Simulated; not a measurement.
Q: LuIn$_{3}$ (Cu3Au type, space group No. 221) is relaxed with PBE (plane waves, PAW). What lattice parameters of the conventional cell result?

A: a = 4.611 Å.

Space group Pm-3m (Cu3Au type). The workflow started from an entry of the Crystallography Open Database (COD). Its standing as an ambient phase is unchecked. Symmetry was held in the PBE relaxation; its stability against distortions is not shown here. Spin–orbit coupling is left out wherever it is not named.

Potentials: the later of the program's two PAW sets.
